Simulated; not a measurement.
Input file:

```yaml
crystal:
  lattice:
    - [1.9072770021, -7.2450228212, 0.0]
    - [1.9072770021, 7.2450228212, 0.0]
    - [0.0, 0.0, 3.7404501256]
  atoms:
    - { symbol: Sc, position: [0.8992322036, 0.1007677964, 0.75] }
    - { symbol: Sc, position: [0.1007677964, 0.8992322036, 0.25] }
    - { symbol: Ge, position: [0.5592957977, 0.4407042023, 0.75] }
    - { symbol: Ge, position: [0.4407042023, 0.5592957977, 0.25] }
    - { symbol: Ge, position: [0.2503642201, 0.7496357799, 0.75] }
    - { symbol: Ge, position: [0.7496357799, 0.2503642201, 0.25] }
basis:
  ecutwfc: 420
kpoints:
  mp_grid: { grid: [10, 10, 10] }
hamiltonian:
  xc: pbesol
scf:
  occupations: { method: gaussian, width: 0.1 }
output:
  forces: true
  stress: true
  eigenvalues: true
relax:
  adjacent_minimum: "off"
  f_tol: 0.01
  max_steps: 30
  cell: { stress_tol: 0.1, fix: [volume] }
```

Run as
```bash
dft run input.yaml --threads 2 --pin off --max-ram 5120MiB --backend cpu --events-out ev --progress --plain --runs-dir out
```

Theory: DFT PBEsol, scalar-relativistic, plane waves, PAW.

Abridged output (final results; tables in files aren't shown):

```
SCF 5 converged in 5 iterations: F = -21240.651004 eV  dr2 = 2.19e-10
SCF converged after 5 iterations
Free energy (F): -21240.651004 eV
Harris-Foulkes:  -21240.651004 eV  (|F-HF|=1.82e-10)
Internal energy: -21240.641116 eV  (E = F + TS)
E sigma→0 (E₀):  -21240.646060 eV
Entropy (-TS):   -0.009888 eV (-1.648 meV/atom)
Fermi energy:    12.513878 eV
--- Per-component energies (eV) ---
  E_band       = -612.319764
  E_kinetic    = 979.757575
  E_local      = -9826.948563  (includes V_loc(G=0)·N_el)
  E_nonlocal   = 1845.080548
  E_hartree    = 4197.610166
  E_xc         = -514.347075
  E_vxc        = -526.231891  (∫ρ·V_xc dr)
  E_paw        = -9777.334174  (= ΣΔE_a)
  E_vpaw       = -1479.198984  (= ΣTr[D̂ρ^β])
  E_aug_tail   = 0.001202  (compensation charges beyond the density's cutoff)
  E_ewald      = -8148.390590
  E_core_change = 3.929795  (= ΣΔE_core)
  E_smearing   = -0.009888  (= −TS)
--- Forces (eV/Å), atoms counted from 1 ---
  atom   1  Sc     0.00000000    -0.00418158     0.00000000
  atom   2  Sc     0.00000000     0.00418158     0.00000000
  atom   3  Ge     0.00000000    -0.00210712     0.00000000
  atom   4  Ge     0.00000000     0.00210712     0.00000000
  atom   5  Ge     0.00000000     0.00069494     0.00000000
  atom   6  Ge     0.00000000    -0.00069494     0.00000000
--- Stress (GPa, compression-positive) ---
        2.858921       0.000000       0.000000
        0.000000       2.884467       0.000000
        0.000000       0.000000       2.859184
  P = ⅓ Tr σ = 2.8675 GPa (28.675 kbar)
--- Band table (eV; the first three rows and the last of 186) ---
  k-point 0: bands = ["-36.1422", "-36.1307", "-14.9953", "-14.9342", "-14.9188", "-14.9027", "-14.8916", "-14.8730", "-11.9104", "-11.8173", "-11.7335", "-11.7307", "-11.7134", "-11.7075", "-11.6657", "-11.6424", "-11.6338", "-11.6312", "-11.5951", "-11.5779", "-11.5777", "-11.5721", "-11.5555", "-11.5273", "-11.5180", "-11.5045", "-11.4711", "-11.4675", "0.2590", "2.0679", "4.6896", "8.9987", "10.2242", "10.5067", "10.5981", "11.1473", "11.1741", "11.2819", "11.7464", "13.3038", "14.6931", "15.0058", "15.0834", "15.0913", "15.4104", "15.6664", "15.9203"]
  k-point 1: bands = ["-36.1415", "-36.1306", "-14.9935", "-14.9343", "-14.9197", "-14.9147", "-14.8882", "-14.8798", "-11.9024", "-11.8123", "-11.7298", "-11.7269", "-11.7115", "-11.7061", "-11.6615", "-11.6458", "-11.6358", "-11.6334", "-11.5976", "-11.5795", "-11.5786", "-11.5700", "-11.5649", "-11.5305", "-11.5182", "-11.5021", "-11.4709", "-11.4685", "0.3685", "2.1633", "4.7697", "8.2014", "9.7717", "10.3173", "10.9968", "11.1480", "11.2662", "11.5688", "11.7233", "13.7428", "14.1598", "14.6519", "14.7448", "15.3892", "15.4491", "15.5538", "15.9481"]
  k-point 2: bands = ["-36.1396", "-36.1303", "-14.9894", "-14.9376", "-14.9343", "-14.9219", "-14.8964", "-14.8881", "-11.8790", "-11.7980", "-11.7185", "-11.7161", "-11.7060", "-11.7019", "-11.6559", "-11.6499", "-11.6416", "-11.6394", "-11.6051", "-11.5921", "-11.5856", "-11.5797", "-11.5654", "-11.5399", "-11.5176", "-11.4968", "-11.4703", "-11.4703", "0.6944", "2.4489", "4.9484", "6.9250", "8.5457", "10.5797", "10.8704", "11.2270", "11.4129", "11.7854", "12.2284", "13.4595", "14.2624", "14.4412", "14.4617", "14.8270", "15.4562", "15.9423", "15.9694"]
  k-point 185: bands = ["-36.1322", "-36.1322", "-14.9935", "-14.9935", "-14.9311", "-14.9311", "-14.9080", "-14.9080", "-11.7405", "-11.7405", "-11.7227", "-11.7227", "-11.6733", "-11.6733", "-11.6732", "-11.6732", "-11.6593", "-11.6593", "-11.6449", "-11.6449", "-11.5901", "-11.5901", "-11.5724", "-11.5724", "-11.4963", "-11.4963", "-11.4697", "-11.4697", "3.1772", "3.1772", "3.7887", "3.7887", "9.6669", "9.6669", "10.3916", "10.3916", "11.4220", "11.4220", "12.8147", "12.8147", "13.4375", "13.4375", "15.4814", "15.4814", "15.7996", "15.7996", "16.2051"]
--- Relaxed structure (4 steps of the walk, 4 accepted, 1 SCFs on fresh bases) ---
  F+E_penalty+E_count = -21240.65100407 eV   max|allowed force component| = 4.182e-3 eV/Å   (the final SCF, on the basis selected at the relaxed cell)
  cell:  # Å, volume = 103.3731 Å³
    - [1.91073765, -7.21465168, 0.0]
    - [1.91073765, 7.21465168, 0.0]
    - [0.0, 0.0, 3.74939301]
  atoms:
    - { symbol: Sc, position: [0.89958333, 0.10041666, 0.75000000] }
    - { symbol: Sc, position: [0.10041666, 0.89958333, 0.25] }
    - { symbol: Ge, position: [0.56002190, 0.43997809, 0.75000000] }
    - { symbol: Ge, position: [0.43997809, 0.56002190, 0.25] }
    - { symbol: Ge, position: [0.25029848, 0.74970151, 0.75000000] }
    - { symbol: Ge, position: [0.74970151, 0.25029848, 0.25] }
```

The relaxation met its thresholds.

It took 2.3 min on 2 threads of Arm Neoverse V2, with other jobs on the host, peak memory 0.91 GiB.